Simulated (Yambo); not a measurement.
Excitons in RbNO3

```
CELL_PARAMETERS angstrom
      5.31013     0.00000     0.00000
      0.00000     5.77136     0.00000
      0.00000     0.00000     4.89023
ATOMIC_POSITIONS crystal
  N  0.00000 0.00000 0.00972
  N  0.50000 0.50000 0.99028
  O  0.00000 0.18924 0.88113
  O  0.00000 0.81076 0.88113
  O  0.50000 0.31076 0.11887
  O  0.50000 0.68924 0.11887
  O  0.50000 0.50000 0.73171
  O  0.00000 0.00000 0.26829
  Rb 0.50000 0.00000 0.59879
  Rb 0.00000 0.50000 0.40121
```

The geometry is that of Materials Project entry mp-13658, symmetrised and not relaxed again.

BSE in Yambo on LDA (Quantum ESPRESSO, PseudoDojo norm-conserving, 84 Ry, scalar-relativistic) bands: 4×4×6 mesh, 10 valence and 9 conduction bands, static screening with 87 bands and a 3 Ry block, scissor 3.97 eV, Tamm-Dancoff; field along x.

```
state  energy (eV)  states within 2 meV  relative strength  class    main transitions
-----  -----------  -------------------  -----------------  -----  ------------------
1             3.05                    1             < 0.01   dark  several band pairs
2             3.06                    1             < 0.01   dark  several band pairs
3             4.90                    1             < 0.01   dark  several band pairs
4             4.91                    1             < 0.01   dark  several band pairs
5             4.91                    1             < 0.01   dark  several band pairs
6             4.94                    1             < 0.01   dark  several band pairs
7             5.90                    1             < 0.01   dark  several band pairs
8             5.91                    1             < 0.01   dark  several band pairs
```

These are vertical excitations (zero momentum). The direct quasiparticle gap on this mesh is 7.01 eV; counted from there, state 1 is bound by 3.97 eV. Convergence with the mesh was not shown.

Spin singlets only. Strengths are relative to the strongest of the lowest states of this run; strong means a line over 3 % of the spectrum's maximum, dark under 0.03 %. Absolute energies carry the error of the G0W0 scissor, whose convergence isn't established; the long-wavelength screening was taken along (1,1,1) although the crystal is anisotropic.

The structure is a Materials Project entry; no match was found in the copy of COD used, and its stability was not checked.
